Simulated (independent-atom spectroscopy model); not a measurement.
Calculated: angle-resolved photoelectron peak ratio of a uniform film on a substrate, with effective attenuation lengths from TPP-2M inelastic mean free paths (nominal band gaps) corrected for elastic scattering by the single-scattering albedo, Dirac-Hartree-Slater cross sections, magic-angle geometry in the dipole approximation. Angles are from the surface normal. Film Ru (11.36 g/cm³) on Al₂O₃ (3.95 g/cm³), photon energy 9251.7 eV, peaks Ru 2p3/2 (film) and Al 1s (substrate).

Attenuation lengths: 5.77 nm for the film peak in the film, 6.79 nm for the substrate peak in the film and 12.7 nm in the substrate.

**Question.** The model is R = R∞·[1 − exp(−d/(L_f cos θ))]/exp(−d/(L_s cos θ)), with L_f and L_s the lengths of the film and substrate peaks in the film, and R∞ = 3.311 the ratio of the two bulk signals. How thick is the film?

```csv
emission angle (°),film/substrate ratio
0,6.81
10,6.98
20,7.51
30,8.59
40,10.6
45,12.3
50,14.7
55,18.6
```

**Answer.** d = 7.2 nm. At normal emission 1 − exp(−d/L_f) = 0.713 and exp(−d/L_s) = 0.347, which gives R ≈ 6.81.
